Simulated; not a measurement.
ThBr2 (fluorite structure)

The computed numbers are results of PBEsol, scalar-relativistic (no spin polarisation) in a plane-wave PAW code at 420 eV, Γ-centred 8×8×8 mesh, 0.05 eV Gaussian smearing; PAW files: the program's generated set soft_2.

```
Th Br
1.0
     0.00000    3.49635    3.49635
     3.49635    0.00000    3.49635
     3.49635    3.49635    0.00000
Th Br
1 2
Direct
  0.00000 0.00000 0.00000
  0.25000 0.25000 0.25000
  0.75000 0.75000 0.75000
```

The cell came from substitution into a structure type; whether the compound takes it is for experiment to say.

Path: Γ–X–U | K–Γ–L–W–X, with Γ = (0.000, 0.000, 0.000), X = (0.500, 0.000, 0.500), U = (0.625, 0.250, 0.625), K = (0.375, 0.375, 0.750), L = (0.500, 0.500, 0.500), W = (0.500, 0.250, 0.750) in reciprocal vectors of the calculation's cell.

Problem. Is it a metal or an insulator, and if it has a gap, where are the band edges on this path?

Solution. A metal: bands cross the Fermi level.

Levels between -6 and 4 eV from the Fermi level at the path's named points:
```tsv
point	below E_F (eV)	above E_F (eV)
Γ	-4.82 -4.82 -4.82 -0.48 -0.48	0.19 1.03 1.03 1.03 1.24 1.41 1.41 1.41
X	-5.14 -5.14 -4.59 -0.75	0.23 0.72 0.72 1.03 1.12 1.20 1.20 1.20 1.55 2.38 2.38
U and K	-5.65 -5.07 -4.75 -0.38	0.54 0.64 0.75 0.89 1.03 1.06 1.38 1.45 1.47 2.01 2.67
L	-5.60 -5.60	0.16 0.26 0.26 0.75 0.75 1.05 1.33 1.33 1.41 1.57 3.72 3.72 3.95
W	-5.91 -5.91 -5.04 -4.72 -0.08	0.52 0.69 0.69 0.85 0.85 1.06 1.40 1.47 1.63 1.63 2.63
```

A formal count (Th⁴⁺, Br⁻) leaves 2 electrons a formula unit beyond the anions' closed shells. They go into the bands above the anion p states, which fits the metal found.

These numbers lack spin–orbit coupling. Compounds of this kind are often insulators, so the metal found may come from the functional, which lacks a U or exact exchange, or from the structure.

Timing: a run of the PBEsol single point behind this (3 atoms in its input) took 3.4 s on 4 threads (processor not recorded). Launch command: `dft run input.yaml --threads 4 --pin off --max-ram 4096MiB --backend cpu --events-out ev --progress --plain --runs-dir out`. The program was a development build.
